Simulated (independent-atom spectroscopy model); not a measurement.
Electron-excited X-ray lines of CsNdTe₂

Material: CsNdTe₂, density 5.42 g/cm³ (from a cell in the Crystallography Open Database). Calculated thin-foil intensities (RBEB ionisation, xraylib yields and rates) for an ideal detector. Only a fixed set of main lines is modelled (Kα, Kβ; from Sc Lℓ, Lη, Lα, Lβ1-4,6,15, Lγ1-3; from Gd Mα and Mβ, which are rough), and Siegbahn partners within 80 eV are merged at their weighted mean. Lines under 0.5 % are left out.

Input settings:

```yaml
task: "edx"
elements: ["Cs", "Nd", "Te"]
counts: [1, 1, 2]
density: 5.42   # g/cm^3
beam_energy: 200.0   # keV
range_end: 20   # keV
```

Conditions: 200 keV beam, spectrum up to 20 keV.

```csv
energy (keV),assignment,relative intensity
3.335,Te Lℓ,3.8
3.606,Te Lη,1.3
3.768,"Te Lα1,2",100.0
3.795,Cs Lℓ,1.9
4.029,Te Lβ1,45.1
4.101,"Te Lβ3,4",18.5
4.142,Cs Lη,0.63
4.173,Te Lβ6,0.79
4.285,"Cs Lα1,2",50.3
4.302,"Te Lβ2,15",13.3
4.572,Te Lγ1,6.1
4.620,Cs Lβ1,22.5
4.633,Nd Lℓ,2.1
4.690,"Cs Lβ3,4",8.9
4.829,"Te Lγ2,3",3.9
4.935,"Cs Lβ2,15",7.7
5.146,Nd Lη,0.62
5.228,"Nd Lα1,2",51.9
5.281,Cs Lγ1,3.5
5.549,"Cs Lγ2,3",2.0
5.722,Nd Lβ1,22.8
5.723,Nd Lβ4,3.4
5.829,Nd Lβ3,5.1
6.090,"Nd Lβ2,15",8.5
6.604,Nd Lγ1,3.9
6.894,"Nd Lγ2,3",2.0
```

Question: How do the shares of the listed intensity compare with the atomic fractions?

Answer: Te: 49.4 % of the intensity, 50.0 % of the atoms; Nd: 25.7 % of the intensity, 25.0 % of the atoms; Cs: 24.9 % of the intensity, 25.0 % of the atoms. Ionisation cross sections and fluorescence yields differ from line to line.
